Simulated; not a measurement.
A starting guess for Pt:

```
CELL_PARAMETERS angstrom
      2.56452     0.00000     0.00000
      0.00000     2.56452     0.00000
      0.00000     0.00000     2.56452
ATOMIC_POSITIONS crystal
  Pt 0.00000 0.00000 0.00000
```

**Question.** What pressure does DFT-r²SCAN with PAW potentials find here?

**Answer.** 10.3 GPa.

**Question.** Cell and atoms are relaxed under the start's symmetry. What changes?

**Answer.** The volume grows by 4.7 % and the energy changes by -24 meV/atom; space group Pm-3m. Structure at the end of this relaxation, on a 13×13×13 k-mesh:
```
CELL_PARAMETERS angstrom
      2.60375     0.00000     0.00000
      0.00000     2.60375     0.00000
      0.00000     0.00000     2.60375
ATOMIC_POSITIONS crystal
  Pt 0.00000 0.00000 0.00000
```

The cell is a constructed one: a structure type filled with these elements; neither database checked (COD, Materials Project) lists it. It is not the phase usual at ambient conditions (space group No. 225). Symmetry was held in the r²SCAN relaxation; its stability against distortions is not shown here. The run is not spin-polarised. Spin–orbit coupling is left out wherever it is not named.

Potentials: the later of the program's two PAW sets.
